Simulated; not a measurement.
Here is the system:

SnO$_{2}$:
```cif
data_O2Sn
_chemical_formula_sum 'Sn1 O2'
_space_group_name_H-M_alt 'P-3m1'
_space_group_IT_number 164
_space_group_name_Hall '-P 3 2"'
_cell_length_a 3.22802
_cell_length_b 3.22802
_cell_length_c 5.51326
_cell_angle_alpha 90.000
_cell_angle_beta 90.000
_cell_angle_gamma 120.000
loop_
_atom_site_label
_atom_site_type_symbol
_atom_site_symmetry_multiplicity
_atom_site_Wyckoff_symbol
_atom_site_fract_x
_atom_site_fract_y
_atom_site_fract_z
_atom_site_occupancy
Sn1 Sn 1 a 0.00000 0.00000 0.00000 1
O1 O 2 d 0.33333 0.66667 0.18348 1
```

This is the PBE-relaxed structure.

Task: All from PBE (plane waves, PAW), unless another level is named. Predict the band gap.

Result: 2.30 eV (indirect).

Task: And the formation energy from the elements (no fitted shifts)?

Result: -1444 meV/atom.

Task: Next, the weight of the conduction-edge state by species (Voronoi cells)?

Result: O 69 %, Sn 31 %.

Task: Give the valence-band maximum.

Result: on the K–Γ line, 38 % of the way from K.

Task: Predict the weight of the valence-edge state by species (Voronoi cells).

Result: O 97 %, Sn 3 %.

The cell is a constructed one: a structure type filled with these elements; neither database checked (COD, Materials Project) lists it. It is not the phase usual at ambient conditions (space group No. 136). The PBE relaxation kept the symmetry of its start; its stability against distortions is not shown here. A crystal of weakly bound layers computed without a dispersion correction: the cell and the soft elastic constants depend strongly on that. The references are the lowest solids computed at this level, not always the standard phases (solids in place of the gases). Spin–orbit coupling is left out wherever it is not named.

Potentials: the later of the program's two PAW sets.
